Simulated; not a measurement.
## SmAg: a first pass over candidate cells

The calculation used DFT PBE, scalar-relativistic, plane waves, PAW, and for the lanthanide a 4f-in-core norm-conserving potential. The screen uses 690 eV, coarse Γ-centred meshes (up to 0.6 Å⁻¹ on the start cell), Gaussian smearing of 0.2 eV, tolerances of 0.08 eV/Å and 0.8 GPa and 16 steps at most, with the symmetry of each start kept. No spin polarisation. Energies are free energies per atom, good to about 0.1 eV/atom between metallic cells, end volumes are rough, and groups of ends are read at 0.1 Å.

The candidates are structure types from databases with the species swapped and random cells on Wyckoff sites, with guessed sizes.

| # | made from | sites | V start (Å³/atom) |
| --- | --- | --- | --- |
| 1 | TaRe cell (Cmmm) | Sm 2c; Ag 2a | 23.2 |
| 2 | CaZn cell (Pm-3m) | Sm 1a; Ag 1b | 30.1 |
| 3 | random sites (P4/mmm) | Sm 1a; Ag 1c | 25.9 |
| 4 | random sites (P4/mmm) | Sm 1a; Ag 1d | 24.3 |
| 5 | random sites (P6/mmm) | Sm 2d, 1a; Ag 3f | 28.5 |
| 6 | TiTc cell (Pm-3m) | Sm 1b; Ag 1a | 22.9 |
| 7 | random sites (P4/nmm) | Sm 2c; Ag 2c | 24.7 |
| 8 | TcN cell (Pm-3m) | Sm 3d; Ag 3c | 19.4 |
| 9 | GdTe cell (P-6m2) | Sm 1b; Ag 1e | 23.6 |
| 10 | random sites (P6/mmm) | Sm 1a; Ag 1b | 24.4 |
| 11 | TlPb cell (R-3m) | Sm 3b; Ag 3a | 23.2 |
| 12 | random sites (R3m) | Sm 3a; Ag 3a | 24.1 |
| 13 | random sites (R-3m) | Sm 6c, 3a; Ag 9d | 24.2 |
| 14 | LiAl cell (Fd-3m) | Sm 8b; Ag 8a | 28.3 |
| 15 | ZnPt cell (P4/mmm) | Sm 1d; Ag 1a | 22.5 |
| 16 | BN cell (F-43m) | Sm 4c; Ag 4a | 19.4 |
| 17 | ScTe cell (P6_3/mmc) | Sm 4f; Ag 2c, 2a | 22.4 |
| 18 | DyAs cell (Fm-3m) | Sm 4b; Ag 4a | 23.7 |
| 19 | NdAs cell (Fm-3m) | Sm 4a; Ag 4b | 24.3 |
| 20 | random sites (P4/mmm) | Sm 1a; Ag 1b | 25.0 |
| 21 | random sites (F-43m) | Sm 4b; Ag 4c | 27.2 |
| 22 | random sites (P4/mmm) | Sm 1c; Ag 1a | 28.1 |
| 23 | random sites (P4/mmm) | Sm 1d; Ag 1c | 29.0 |
| 24 | VP cell (P6_3/mmc) | Sm 2a; Ag 2c | 19.4 |
| 25 | random sites (P4/mmm) | Sm 2e; Ag 2h | 24.9 |
| 26 | random sites (R-3m) | Sm 3a; Ag 3b | 28.9 |

Task: Which candidates end lowest after the short relaxation, and how do the others rank?

Result: The lowest end has space group Pm-3m (No. 221) and 25.3 Å³/atom; candidates 1, 2, 4, 6, 12, 15 and 26 all fall into it. The lowest start before relaxing, candidate 12, is one of them.

```csv
#,E start (eV/atom),E end (eV/atom),end group,V end (Å³/atom),finished,same end as
12,0.04,0.00,Pm-3m,25.3,yes,-
26,0.14,0.00,Pm-3m,25.4,yes,12
2,0.12,0.00,Pm-3m,25.3,yes,12
1,0.32,0.00,P4/mmm,25.2,yes,12
6,0.07,0.01,Pm-3m,25.6,yes,12
4,0.06,0.01,Pm-3m,25.5,yes,12
15,0.14,0.01,Pm-3m,25.3,yes,12
7,2.12,0.12,P4/nmm,25.7,yes,-
13,0.60,0.19,R-3m,25.4,yes,-
24,1.06,0.19,P6_3/mmc,27.9,yes,-
9,0.37,0.20,P-6m2,27.9,yes,-
14,0.37,0.21,Fd-3m,23.0,yes,-
17,0.62,0.22,P6_3/mmc,28.1,yes,-
19,0.40,0.25,Fm-3m,28.6,yes,-
18,0.45,0.25,Fm-3m,28.4,yes,19
5,1.09,0.28,P6/mmm,28.5,yes,-
11,0.37,0.29,R-3m,25.6,yes,-
22,0.74,0.68,P4/mmm,30.1,yes,-
3,0.79,0.68,P4/mmm,29.7,yes,22
8,2.45,0.72,Pm-3m,34.0,yes,-
10,1.29,0.74,P6/mmm,26.9,yes,-
25,2.57,0.75,P4/mmm,38.1,yes,-
16,3.56,0.76,F-43m,36.6,yes,-
21,1.25,0.76,F-43m,36.4,yes,16
20,1.02,0.95,P4/mmm,28.7,yes,-
23,1.18,0.97,P4/mmm,29.3,yes,20
```

Energies count from the lowest end; groups are read at 0.1 Å. Ends are matched loosely, so a merged end can be a slightly distorted copy, and ends listed apart can be strained forms of one structure.

The runs shown took about 13 CPU minutes on Arm Neoverse V2, a shared host. Some structure types and database cells were kept out of the candidates from the start, so a known form may be missing.

The lanthanide is trivalent by construction, without f bands, f moments or other valences.
